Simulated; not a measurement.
A slice through hypothetical WGe (rock salt). The slice is one period of a {100} plane (indices of the conventional cell) through atoms, with edges u (3.62 Å) and v (3.62 Å, at 90° to u); positions are given as fractions (u, v).

Method: r2SCAN (plane waves to 500 eV, PAW, scalar-relativistic). k mesh 16×16×16. Inside the PAW spheres the values are not all-electron values, and peaks at nuclei hang on which shells count as valence; here Ge's compact 3d shell does. Spin-orbit coupling is left out, though W is heavy. WGe is run without spin polarisation. WGe was placed on the rocksalt prototype; in this space group it isn't among the measured cells at hand, so it is a hypothetical phase, unless it forms under other conditions. WGe was relaxed with its symmetry unable to fall.

```
|99876432111000000000001112346789|
|88765432111000000000001112345678|
|77654322111000000000001112234567|
|66543321111000000000001111233456|
|44433221111100000000011111223344|
|33322211111111111111111111122233|
|22221111111111111111111111111222|
|11111111111122222222211111111111|
|11111111112223333333222111111111|
|11111111122334444444332211111111|
|00000111123344555554433211110000|
|00000011223455555555543221100000|
|00000011234455555555544321100000|
|00000011234555555555554321100000|
|00000011234555555555554321100000|
|00000011234555555555554321100000|
|00000011234555555555554321100000|
|00000011234555555555554321100000|
|00000011234455555555544321100000|
|00000011223455555555543221100000|
|00000111123344555554433211110000|
|11111111122334444444332211111111|
|11111111112223333333222111111111|
|11111111111122222222211111111111|
|22221111111111111111111111111222|
|33322211111111111111111111122233|
|44433221111100000000011111223344|
|66543321111000000000001111233456|
|77654322111000000000001112234567|
|88765432111000000000001112345678|
|99876432111000000000001112346789|
|99876432111000000000001112346789|
```
Scale: ten equal steps from -0.71 (start of '0') to 1.76 (end of '9'), in the order '0123456789'. Values: log₁₀ of the valence density in e/Å³. The map has 32 points along u (one character each, u = 0 at the left) and 32 along v (v = 0 in the bottom row). The scale is logarithmic, as a density can span decades between atoms and voids.

### Question
Locate and name the atoms in the plane.

### Answer
Ge at (0.00, 0.00); W at (0.50, 0.50).
